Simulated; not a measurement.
BAs (zinc blende, space group No. 216), PBEsol (plane waves, PAW): ε∞ = 9.87, cell volume 27.09 Å³. Infrared-active transverse modes:

| ω_TO (cm⁻¹) | oscillator strength S_xx (e²/amu) |
|---|---|
| 690.4 | 0.02526 |

Task: Compute the static dielectric constant.

Result: Each mode adds (4.921e7/V) S/ω²: 0.10. So ε0 = 9.96.

Task: What LO frequency does the Lyddane–Sachs–Teller relation give?

Result: ω_LO = ω_TO √(ε0/ε∞) = 694 cm⁻¹.

Space group F-43m (zinc blende). The PBEsol relaxation kept the symmetry of its start. Spin–orbit coupling is left out wherever it is not named.

Potentials: the earlier of the program's two PAW sets. The files were generated under PBE; for other functionals the program regenerates the frozen cores, and for LDA and PBEsol the local potential too.
